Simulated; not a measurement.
With DFT-r²SCAN with PAW potentials, NiO in the nearly rock salt structure (R-3m) relaxes to a = 2.948 Å, c = 7.190 Å. O has 6 nearest neighbours from 2.08 Å (octahedral); Ni has 6 nearest neighbours from 2.08 Å (octahedral). Its formation energy from the elements is -1.15 eV/atom, with no fitted shifts.

The Kohn–Sham gap is 2.37 eV (indirect). The electron mass is 0.97, 1.1, 1.2 mₑ (principal values). The hole mass is 0.77, 0.92, 7.0 mₑ (principal values). The magnetic state found is antiferromagnetic.

The bulk modulus is 217 GPa. The elastic constants imply a Debye temperature near 612 K. Bader charges are O -1.25, Ni +1.25 e.

The cell lies within 0.08 Å of space group Fm-3m (rock salt), so the lower symmetry may be a remainder of the relaxation or due to the spin order. The cell was relaxed with r²SCAN under the symmetry of its start, as lowered by the spin order. Spin order of the final state: antiferromagnetic, chosen from 3 collinear starts compared on coarse meshes (ties went to the first, and starts can fall back to one state), not a proven ground state. Textbook magnetic order: antiferromagnetic. Other orbital occupations within this spin state were not tried. No Hubbard U is applied. The references are the lowest solids computed at this level, not always the standard phases (solids in place of the gases).

Potentials: the later of the program's two PAW sets.
